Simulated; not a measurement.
# Which starts lead to the lowest Ge3Cl2 cell?

Theory: DFT PBE, scalar-relativistic, plane waves, PAW. The screen uses 420 eV, coarse Γ-centred meshes (up to 0.6 Å⁻¹ on the start cell), Gaussian smearing of 0.2 eV, tolerances of 0.08 eV/Å and 0.8 GPa and 16 steps at most, with the symmetry of each start kept. No spin polarisation. Energies are free energies per atom, good to about 0.1 eV/atom between metallic cells, end volumes are rough, and groups of ends are read at 0.1 Å.

The candidates are structure types from databases with the species swapped, cells proposed by chemical analogy and random cells on Wyckoff sites, with guessed sizes.

| # | made from | sites | V start (Å³/atom) |
| --- | --- | --- | --- |
| 1 | random sites (P-6m2) | Ge 2i, 1d; Cl 1e, 1b | 22.1 |
| 2 | random sites (C2/m) | Ge 4i, 2c; Cl 4g | 25.8 |
| 3 | P2Rh3 cell (P-4m2) | Ge 1a, 2g; Cl 2g | 19.9 |
| 4 | Nb3Ga2 cell (P4/mbm) | Ge 2a, 4h; Cl 4g | 22.7 |
| 5 | Tl2F3 cell (Pm-3m) | Ge 3d; Cl 1b, 1a | 23.1 |
| 6 | random sites (Amm2) | Ge 2b, 4c; Cl 2b, 2b | 25.8 |
| 7 | proposed by analogy (R-3m) | Ge 6c, 3a; Cl 6c | 24.0 |
| 8 | random sites (Immm) | Ge 4j, 2c; Cl 2b, 2d | 23.9 |
| 9 | random sites (R3m) | Ge 18c; Cl 9b, 3a | 22.2 |
| 10 | random sites (Immm) | Ge 4f, 2c; Cl 4j | 23.1 |
| 11 | proposed by analogy (P-3m1) | Ge 2d, 1a; Cl 2d | 23.2 |
| 12 | proposed by analogy (P4/mbm) | Ge 4h, 2a; Cl 4g | 21.9 |
| 13 | Li3In2 cell (R-3m) | Ge 3a, 6c; Cl 6c | 26.1 |
| 14 | random sites (C2/m) | Ge 4i, 2d; Cl 4f | 24.1 |
| 15 | random sites (Ibam) | Ge 8h, 4b; Cl 8j | 25.4 |
| 16 | random sites (P6/mmm) | Ge 2c, 1a; Cl 2d | 26.4 |
| 17 | random sites (R-3m) | Ge 9d, 9e; Cl 6c, 6c | 23.7 |
| 18 | Sb2Pt3 cell (Ibam) | Ge 8j, 4a; Cl 8j | 20.5 |
| 19 | proposed by analogy (Cmme) | Ge 8m, 4g; Cl 8m | 24.5 |
| 20 | random sites (P6/mmm) | Ge 2e, 1b; Cl 2d | 23.3 |
| 21 | random sites (P6/mmm) | Ge 2d, 1a; Cl 2e | 28.2 |
| 22 | random sites (P6/mmm) | Ge 2d, 1b; Cl 2c | 23.7 |
| 23 | proposed by analogy (P-3m1) | Ge 2d, 2d, 2c; Cl 2d, 2d | 25.9 |
| 24 | P2S3 cell (Pmn2_1) | Ge 4b, 2a; Cl 4b | 30.7 |
| 25 | Ga2S3 cell (Imm2) | Ge 4d, 2b; Cl 4d | 23.4 |
| 26 | random sites (Immm) | Ge 4h, 2d; Cl 2c, 2a | 22.2 |
| 27 | random sites (P6_3/mcm) | Ge 6g; Cl 4e | 27.8 |
| 28 | random sites (P6/mmm) | Ge 3g; Cl 2e | 23.7 |
| 29 | Rb2P3 cell (Fmmm) | Ge 8i, 16n; Cl 8f, 8h | 25.4 |
| 30 | random sites (P4_2/mnm) | Ge 4d, 2b; Cl 4g | 26.9 |
| 31 | K2Se3 cell (Cmc2_1) | Ge 4a, 8b; Cl 4a, 4a | 22.8 |
| 32 | random sites (P-3m1) | Ge 2d, 1b; Cl 2d | 25.0 |
| 33 | random sites (Pmmn) | Ge 4d, 2a; Cl 2b, 2b | 28.1 |
| 34 | Ba2Bi3 cell (Immm) | Ge 2a, 4h; Cl 4j | 26.5 |
| 35 | random sites (Immm) | Ge 2c, 2a, 2d; Cl 4g | 26.7 |
| 36 | random sites (I4mm) | Ge 8c, 4b; Cl 8c | 22.3 |
| 37 | random sites (P4/mmm) | Ge 2h, 1d; Cl 2e | 25.7 |
| 38 | Sc2Te3 cell (Immm) | Ge 2d, 4j; Cl 4i | 25.3 |
| 39 | H3C2 cell (C2/m) | Ge 4i, 8j; Cl 4i, 4i | 21.8 |
| 40 | Tm2S3 cell (R-3c) | Ge 18e; Cl 12c | 23.5 |
| 41 | Ni3Se2 cell (R32) | Ge 9e; Cl 6c | 20.3 |

Question: What does the screen give?

Answer: The lowest end has space group P-3m1 (No. 164) and 29.3 Å³/atom; only candidate 23 reaches it. The lowest start before relaxing, candidate 23, is that one. 1 other end lies within 0.1 eV/atom of it, so the top isn't resolved yet.

```csv
#,E start (eV/atom),E end (eV/atom),end group,V end (Å³/atom),finished,same end as
23,0.03,0.00,P-3m1,29.3,yes,-
19,0.12,0.03,Cmme,28.1,yes,-
11,0.29,0.17,P-3m1,31.7,yes,-
18,0.70,0.24,Ibam,22.9,yes,-
36,2.03,0.27,I4mm,27.1,yes,-
13,0.68,0.28,R-3m,24.4,yes,-
7,0.35,0.30,R-3m,24.1,yes,-
31,0.82,0.31,Cmc2_1,27.5,stopped early,-
34,0.52,0.34,Immm,22.9,yes,-
29,1.68,0.37,Fmmm,24.7,yes,-
3,0.99,0.37,P-4m2,28.2,yes,-
32,0.76,0.40,P-3m1,24.6,stopped early,-
38,0.99,0.42,Immm,22.6,yes,-
9,4.35,0.42,R3m,30.2,yes,-
35,7.56,0.44,I4/mmm,27.8,stopped early,-
33,0.58,0.44,Pmmn,27.5,yes,-
25,1.51,0.46,Imm2,24.6,yes,-
10,4.79,0.51,Immm,26.7,stopped early,-
22,1.17,0.55,P6/mmm,25.0,yes,-
24,36.07,0.56,Pmn2_1,43.5,stopped early,-
17,1.29,0.56,R-3m,25.7,yes,-
1,1.00,0.58,P-6m2,30.4,yes,-
39,11.50,0.59,C2/m,27.1,stopped early,-
14,5.55,0.59,C2/m,27.3,stopped early,-
41,1.06,0.59,R32,23.6,yes,-
4,0.79,0.60,P4/mbm,23.5,yes,-
12,1.02,0.61,P4/mbm,23.0,yes,4
27,7.82,0.61,P6_3/mcm,32.2,stopped early,-
8,0.96,0.62,I4/mmm,27.1,yes,-
15,1.22,0.63,I4/mcm,23.4,yes,-
2,2.37,0.64,C2/m,25.1,yes,-
16,1.66,0.65,P6/mmm,22.4,stopped early,-
37,2.09,0.69,P4/mmm,38.5,yes,-
26,1.96,0.69,Immm,24.9,yes,-
28,2.50,0.70,P6/mmm,36.8,yes,-
40,1.02,0.71,R-3m,26.9,yes,-
6,2.69,0.72,Amm2,32.6,stopped early,-
21,4.08,0.75,P6/mmm,28.2,stopped early,-
30,2.29,0.76,P4_2/mnm,24.4,yes,-
20,1.76,0.86,P6/mmm,30.9,yes,-
5,1.19,1.15,Pm-3m,26.1,yes,-
```

Energies count from the lowest end; groups are read at 0.1 Å. Cells stopped early, at the step cap or the time limit, are upper bounds. Ends are matched loosely, so a merged end can be a slightly distorted copy, and ends listed apart can be strained forms of one structure.

No dispersion correction is applied, so the spacing and binding between layers, chains or molecules are poorly described (P-3m1 at 29.3 Å³/atom, Cmme, P-3m1 at 31.7 Å³/atom), and this can change margins and order among such cells. The runs shown took about 67 CPU minutes on Intel(R) Xeon(R) Platinum 8259CL CPU @ 2.50GHz (Skylake/Cascade Lake), a shared host. Some structure types and database cells were kept out of the candidates from the start, so a known form may be missing.
